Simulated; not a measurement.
## Rb$_{2}$NaFeF$_{6}$: settings compared

Launch command:

```bash
dft run input.yaml --threads 1 --pin off --max-ram 2560MiB --backend cpu --events-out ev --progress --plain --runs-dir out
```

The input file (plane waves):

```yaml
crystal:
  lattice:
    - [0.0, 4.26666689, 4.26666689]
    - [4.26666689, 0.0, 4.26666689]
    - [4.26666689, 4.26666689, 0.0]
  atoms:
    - { symbol: Na, position: [0.5, 0.5, 0.5] }
    - { symbol: Fe, position: [0.0, 0.0, 0.0] }
    - { symbol: Rb, position: [0.25, 0.25, 0.25] }
    - { symbol: Rb, position: [0.75, 0.75, 0.75] }
    - { symbol: F, position: [0.766, 0.234, 0.234] }
    - { symbol: F, position: [0.234, 0.766, 0.234] }
    - { symbol: F, position: [0.234, 0.766, 0.766] }
    - { symbol: F, position: [0.766, 0.234, 0.766] }
    - { symbol: F, position: [0.234, 0.234, 0.766] }
    - { symbol: F, position: [0.766, 0.766, 0.234] }
  symmetry: { tolerance: 0.0003 }
kpoints:
  mp_grid: { grid: [4, 4, 4], shift: [0, 0, 0] }
magnetization:
  spin_polarized: false
scf:
  occupations: { method: gaussian, width: 0.0181 }
hamiltonian:
  pseudopotentials: { kind: paw }
  xc: r2scan
basis:
  ecutwfc: 500
output:
  forces: true
  stress: true
  eigenvalues: true
  write_density: true
  write_potential: true
  elf: true
  volumetric_format: npy
```

Origin of the cell: a known structure type with other elements, at an estimated volume, so it need not be a known compound.

Output of this run (shortened):

```
Pseudopotentials: kind: paw
Pseudopotential: Na, paw, valence charge 9, recommended cutoff 500 eV (meta_gga), Na.paw
Pseudopotential: Fe, paw, valence charge 16, recommended cutoff 500 eV (meta_gga), Fe.paw
Pseudopotential: Rb, paw, valence charge 9, recommended cutoff 500 eV (meta_gga), Rb.paw
Pseudopotential: F, paw, valence charge 7, recommended cutoff 500 eV (meta_gga), F.paw
Functional definition: r2SCAN
  exchange = r2scan_x(k0 = k0, k1 = k1, a1 = a1)
  correlation = r2scan_c
Crystal: 10 atoms, lattice volume = 155.345 Å³
Basis set: ecut = 500 eV, 3839 PW (Γ), exchange–correlation on 180×180×180 points (64 copies of the dense FFT grid, shifted against one another)
Bands: 53, of which v1, the nominal top of the filled ones, is band 43 counted from 1 (42 counted from 0)
[… 15 lines left out …]
Initial density: superposition of atomic densities (neutral atoms: chi_scale 0, normalization atom), corrected by the library's trained network
Functional: x = r2scan, c = r2scan; τ floored in thin density (d = 2e-4 eV/Å³)
SCF iter   1: F=—  HF=-17398.135038 eV  Δρ=1.68e-2  dr2=4.67e-1  dr2_τ=2.54e-1
SCF iter   2: F=—  HF=-17398.308034 eV  Δρ=1.30e-2  dr2=2.84e-1  dr2_τ=7.28e-3  defer=21
SCF iter   3: F=—  HF=-17398.306697 eV  Δρ=1.25e-2  dr2=2.69e-1  dr2_τ=5.54e-3  defer=21
SCF iter   4: F=—  HF=-17398.299839 eV  Δρ=1.15e-2  dr2=2.29e-1  dr2_τ=4.90e-3  defer=21
SCF iter   5: F=—  HF=-17398.281643 eV  Δρ=7.15e-3  dr2=9.97e-2  dr2_τ=2.05e-3  defer=21
SCF iter   6: F=—  HF=-17398.268405 eV  Δρ=2.55e-3  dr2=9.31e-3  dr2_τ=5.30e-4  defer=21
SCF iter   7: F=—  HF=-17398.267964 eV  Δρ=4.20e-4  dr2=2.27e-4  dr2_τ=1.25e-5  defer=21
SCF iter   8: F=—  HF=-17398.267974 eV  Δρ=4.77e-5  dr2=2.51e-6  dr2_τ=3.35e-7  defer=21
SCF iter   9: F=—  HF=-17398.268098 eV  Δρ=1.37e-5  dr2=3.79e-7  dr2_τ=1.78e-8  defer=21
SCF iter  10: F=-17398.268098 eV  HF=-17398.268098 eV  Δρ=6.32e-6  dr2=6.36e-8  dr2_τ=8.62e-10
SCF 1 converged in 10 iterations: F = -17398.268098 eV  dr2 = 6.36e-8
SCF converged after 10 iterations
Free energy (F): -17398.268098 eV
Harris-Foulkes:  -17398.268098 eV  (|F-HF|=6.17e-8)
Internal energy: -17398.259129 eV  (E = F + TS)
E sigma→0 (E₀):  -17398.263614 eV
Entropy (-TS):   -0.008969 eV (-0.897 meV/atom)
Fermi energy:    3.483000 eV
--- Per-component energies (eV) ---
  E_band       = -1035.694899
  E_kinetic    = 2091.442874
  E_local      = -9559.122852  (includes V_loc(G=0)·N_el)
  E_nonlocal   = 1119.599208
  E_hartree    = 3651.007339
  E_xc         = -873.812417
  E_vxc        = -1220.586018  (∫ρ·V_xc dr)
  E_paw        = -8127.695120  (= ΣΔE_a)
  E_vpaw       = -853.848039  (= ΣTr[D̂ρ^β])
  E_aug_tail   = 0.006493  (compensation charges beyond the density's cutoff)
  E_vtau       = 84.784086  (kinetic-family band-sum trace: ∫τ·v_τ [+ j·A + Jᵃ·Aᵃ] dr)
  E_ewald      = -5698.886708
  E_core_change = -0.797946  (= ΣΔE_core)
  E_smearing   = -0.008969  (= −TS)
  Σ components = -17398.268098   (vs F -17398.268098, Δ=0.00e0)
--- Forces (eV/Å), atoms counted from 1 ---
  atom   1  Na     0.000000    -0.000000     0.000000
[… 4 lines left out …]
  atom   6  F     -0.000000    -1.631401     0.000000
  atom   7  F      1.631401    -0.000000     0.000000
  atom   8  F      0.000000     1.631401    -0.000000
  atom   9  F     -0.000000     0.000000    -1.631401
  atom  10  F      0.000000     0.000000     1.631401
  max |Σ_I F_I| component: 1.55e-15 eV/Å
--- Stress (GPa, compression-positive) ---
       -7.691928       0.000000       0.000000
       -0.000000      -7.691928       0.000000
        0.000000      -0.000000      -7.691928
  P = ⅓ Tr σ = -7.6919 GPa (-76.919 kbar)
```

The same input was run again with these changes:

1. `kpoints.mp_grid.shift` [0, 0, 0] → [0.5, 0.5, 0.5]; `scf.occupations.method` gaussian → fermi_dirac; `scf.occupations.width` 0.0181 → 0.025; `scf.convergence.dr2_threshold` default → 1.0e-05
2. `scf.occupations.width` 0.0181 → 0.025; `basis.xc_grid` default → 3; `scf.n_extra_bands` default → 8
3. `scf.mixing.algorithm` default → broyden; `scf.mixing.beta` default → 0.3; `scf.mixing.ndim` default → 4; `crystal.symmetry` { tolerance: 0.0003 } → { detect: false }
4. `scf.eigensolver.kind` default → davidson; `scf.occupations.method` gaussian → fermi_dirac; `scf.occupations.width` 0.0181 → 0.001; `scf.convergence.dr2_threshold` default → 1.0e-11

```json
{"run": "base", "end": "converged", "SCF iterations": "10", "P (GPa)": "-7.69", "max force component (eV/Å)": "1.631", "moment (μB)": "–", "ΔE(σ→0) (meV/atom)": "0"}
{"run": "1", "end": "converged", "SCF iterations": "10", "P (GPa)": "-7.67", "max force component (eV/Å)": "1.635", "moment (μB)": "–", "ΔE(σ→0) (meV/atom)": "-1.02"}
{"run": "2", "end": "converged", "SCF iterations": "10", "P (GPa)": "-7.69", "max force component (eV/Å)": "1.632", "moment (μB)": "–", "ΔE(σ→0) (meV/atom)": "-0.08"}
{"run": "3", "end": "converged", "SCF iterations": "33", "P (GPa)": "-7.69", "max force component (eV/Å)": "1.631", "moment (μB)": "–", "ΔE(σ→0) (meV/atom)": "0.00"}
{"run": "4", "end": "converged", "SCF iterations": "16", "P (GPa)": "-7.70", "max force component (eV/Å)": "1.631", "moment (μB)": "–", "ΔE(σ→0) (meV/atom)": "0.08"}
```

Energies are compared only where functional, datasets, charge and starting cell are the same.

Caveats of the base run: no spin polarisation, so a magnetic state may lie lower; the k mesh is coarse if the cell is a metal.

Run 1: the SCF threshold is loose for forces; the k mesh keeps only part of the crystal's symmetry.

The base run ran for 20 s on 1 thread of Arm Neoverse V1, on a shared host, peak memory 0.82 GiB, from the program's own first density.
